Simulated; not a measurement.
A geometry of Mg(AlC)₂ away from equilibrium: step 3 of the relaxation of a relaxed Mg(AlC)2 cell with every coordinate shifted by Gaussian noise of σ = 0.2 Å. Computed with PBE (plane waves to 420 eV, PAW, scalar-relativistic). Γ-centred k-mesh 8×8×4 on the run's cell (coarser than for final values), Fermi–Dirac smearing 0.05 eV. The plane waves were selected for a different cell earlier on the path.

```yaml
crystal:
  lattice:
    - [3.30696, 0.02902, 0.00206]
    - [-1.62835, 2.85474, 0.00118]
    - [0.00353, 0.00437, 5.79635]
  atoms:
    - { symbol: Mg, position: [0.00908, 0.98376, 0.99008] }
    - { symbol: Al, position: [0.70178, 0.32096, 0.34813] }
    - { symbol: Al, position: [0.32702, 0.63710, 0.63924] }
    - { symbol: C, position: [0.31459, 0.63741, 0.28693] }
    - { symbol: C, position: [0.66671, 0.30596, 0.74000] }
```

Task: What forces act on the atoms (eV/Å)?

Result: 
| atom | Fx | Fy | Fz |
|---|---|---|---|
| Mg1 | 0.06 | -0.07 | -0.04 |
| Al2 | -3.06 | -1.48 | 0.22 |
| Al3 | 0.36 | 0.31 | 1.23 |
| C4 | 2.61 | 1.27 | -1.29 |
| C5 | 0.03 | -0.03 | -0.12 |

The path ends in P-3m1 (No. 164). No spin polarisation in the result.

The cell that was disturbed is our relaxation of an entry of Materials Project.
